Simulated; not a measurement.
RbLuSe₂ in space group R-3m (No. 166; Se on 6c, Lu on 3b, Rb on 3a) at seven volumes, r²SCAN in a plane-wave PAW code, shape and atoms relaxed at each. One row is withheld.

```csv
V (Å³/atom),P (GPa),gap on the k-mesh (eV)
26.786,4.80,2.07
27.670,2.94,2.18
28.553,1.35,2.27
29.436,0.00,2.35
30.319,-1.14,2.43
31.202,-2.10,2.49
32.085,?,?
```

### Question
Fit the shown pressures and predict the withheld one.

### Answer
Third-order Birch–Murnaghan: P = (3/2)B₀(x^(7/2) − x^(5/2))[1 + (3/4)(B′ − 4)(x − 1)] with x = (V₀/V)^(2/3). Least squares on the six rows gives V₀ = 29.440 Å³/atom, B₀ = 41.19 GPa, B′ = 4.45. At V = 32.085, x = 0.9443 and P = -2.93 GPa. The run itself gave -2.91 GPa.

### Question
Do the same for the gap.

### Answer
A parabola in y = ln(V/V₀) gives E_g = 2.35 + (2.6)y + (-4)y² eV; at y = 0.0860 that is 2.55 eV. The run gave 2.55 eV.

The workflow started from an entry of the Crystallography Open Database (COD, 153 K). Whether it is the stable phase at ambient conditions was not checked. The r²SCAN relaxation kept the symmetry of its start; whether a distortion lowers the energy is not shown. Scalar-relativistic: spin–orbit coupling is off unless named, which matters more the heavier the elements.

Potentials: the later of the program's two PAW sets.
